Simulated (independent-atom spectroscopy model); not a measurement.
## X-ray reflectivity of Hf / LiF / SiO₂

Model calculation of the specular X-ray reflectivity by Parratt recursion with Névot-Croce roughness and Henke factors; no beam divergence or background; θ is the grazing angle of incidence, not 2θ. Photon energy 8047.8 eV; layers from the top.

```
layer  density (g/cm³)  thickness (nm)  roughness of its top (nm)
   Hf            11.34            18.8                       0.98
  LiF             2.36            2.42                       0.19
 SiO₂              2.2       substrate                       0.26
```

```csv
θ (°),log₁₀ R
0.1,-0.02
0.15,-0.03
0.2,-0.04
0.25,-0.06
0.3,-0.08
0.35,-0.11
0.4,-0.21
0.45,-0.67
0.5,-1.30
0.55,-1.12
0.6,-1.85
0.65,-2.39
0.7,-1.79
0.75,-1.99
0.8,-3.06
0.85,-2.92
0.9,-2.41
0.95,-2.56
1,-3.31
1.05,-3.60
1.1,-2.98
1.15,-2.99
1.2,-3.40
1.25,-3.91
1.3,-3.52
1.35,-3.39
1.4,-3.58
1.45,-3.93
1.5,-3.93
1.55,-3.78
1.6,-3.82
1.65,-4.02
1.7,-4.15
1.75,-4.11
1.8,-4.10
1.85,-4.18
1.9,-4.30
1.95,-4.34
2,-4.35
2.05,-4.38
2.1,-4.46
2.15,-4.52
2.2,-4.56
2.25,-4.58
2.3,-4.63
2.35,-4.69
2.4,-4.73
2.45,-4.77
2.5,-4.80
2.55,-4.85
```

The reflectivity stays below one half from 0.45° on. Away from its ends the grid shows 7 minima deeper than 0.02 in log₁₀ R, and log₁₀ R is -4.8 at 2.55°.
